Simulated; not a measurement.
Relaxed KNbO$_{3}$ (tetragonal-perovskite type, space group P4mm):

```
KNbO3
1.0
    3.99268     0.00000     0.00000
    0.00000     3.99268     0.00000
    0.00000     0.00000     4.22274
Nb K O
1 1 3
Cartesian
  1.99634   1.99634   1.93660
  0.00000   0.00000   3.97344
  1.99634   1.99634   3.77026
  1.99634   0.00000   1.71776
  0.00000   1.99634   1.71776
```

In each cell atom 4 (O, nearest neighbour Nb at 2.008 Å; its periodic images, 4.0 Å or more away, move with it) moves by s·(0.000, 0.000, 1.000) (along Cartesian z), the rest being held.

These are PBE (plane waves to 420 eV, PAW, scalar-relativistic) values and carry that method's errors. k mesh 7×7×6 (Γ-centred), Fermi-Dirac smearing 0.05 eV. Energies are smeared free energies. KNbO3 is run without spin polarisation. KNbO3 was relaxed with its symmetry unable to fall. This is a high-temperature form of KNbO3. ΔE is measured from the undisplaced structure.

```json
[
 {"s (Å)": "-0.600", "ΔE (meV/cell)": "1076"},
 {"s (Å)": "-0.480", "ΔE (meV/cell)": "668"},
 {"s (Å)": "-0.360", "ΔE (meV/cell)": "364"},
 {"s (Å)": "-0.240", "ΔE (meV/cell)": "156"},
 {"s (Å)": "-0.120", "ΔE (meV/cell)": "38"},
 {"s (Å)": "0.000", "ΔE (meV/cell)": "0"},
 {"s (Å)": "0.120", "ΔE (meV/cell)": "35"},
 {"s (Å)": "0.240", "ΔE (meV/cell)": "137"},
 {"s (Å)": "0.360", "ΔE (meV/cell)": "304"},
 {"s (Å)": "0.480", "ΔE (meV/cell)": "543"},
 {"s (Å)": "0.600", "ΔE (meV/cell)": "864"}
]
```

### Question
What force constant k = d²E/ds² at s = 0 does the table give?

### Answer
5.0 eV/Å². It is the second difference of the nearest points, corrected with the next pair.

### Question
With k = 5.03 eV/Å² from the forces, is the well harmonic out to s = 0.600 Å?

### Answer
½ks² = 906 meV/cell against the computed 864 meV/cell, so the well is close to harmonic there.

(A displaced cell: forces are minus the slopes of the energy, force constants its curvatures, and phonons follow from these.)
